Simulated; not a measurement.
Sn (diamond) was relaxed and computed twice (plane waves, PAW), once with PBE and once with r²SCAN+D4.

```csv
,run 1,run 2
cell,"a = 6.6564 Å, b = 6.6564 Å, c = 6.6564 Å, α = 90.00°, β = 90.00°, γ = 90.00°","a = b = c = 6.545 Å, α = β = γ = 90.00°"
```

**Question.** Which run used which functional?

**Answer.** Run 1 is PBE, run 2 is r²SCAN+D4.

Not the usual ambient phase: Sn, diamond. All cells were relaxed under the symmetry of their starts (and spin orders); stability against distortions was not tested throughout. Spin–orbit coupling is left out wherever it is not named.

Potentials: the earlier of the program's two PAW sets. The files were generated under PBE; for other functionals the program regenerates the frozen cores, and for LDA and PBEsol the local potential too.

The program is a plane-wave DFT code.
